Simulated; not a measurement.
Question: Name crystals whose computed values (PBEsol in a plane-wave PAW code) fall in these windows: B₀ by P(V) fit (GPa) 56 to 70; highest Γ mode, no LO–TO term (cm⁻¹) 160 to 230.

Answer: 

```json
[
 {"crystal": "Ga, P2_1/m (Ga on 2e)", "B₀ by P(V) fit (GPa)": "60.6", "highest Γ mode, no LO–TO term (cm⁻¹)": "192"},
 {"crystal": "SnO, zinc blende", "B₀ by P(V) fit (GPa)": "66.4", "highest Γ mode, no LO–TO term (cm⁻¹)": "204"},
 {"crystal": "Ga, hcp (Mg type)", "B₀ by P(V) fit (GPa)": "59.3", "highest Γ mode, no LO–TO term (cm⁻¹)": "161"}
]
```
Others may fit too.

Typed or built starts, not in the databases checked: SnO, zinc blende; Ga, hcp (Mg type). Not the usual ambient phase: Ga, P2_1/m (Ga on 2e); SnO, zinc blende; Ga, hcp (Mg type). Unstable at this level: SnO, zinc blende; Ga, hcp (Mg type). All cells were relaxed under the symmetry of their starts (and spin orders); stability against distortions was not tested throughout. Scalar-relativistic: spin–orbit coupling is off unless named, which matters more the heavier the elements.

Potentials: the earlier of the program's two PAW sets. The files were generated under PBE; for other functionals the program regenerates the frozen cores, and for LDA and PBEsol the local potential too.
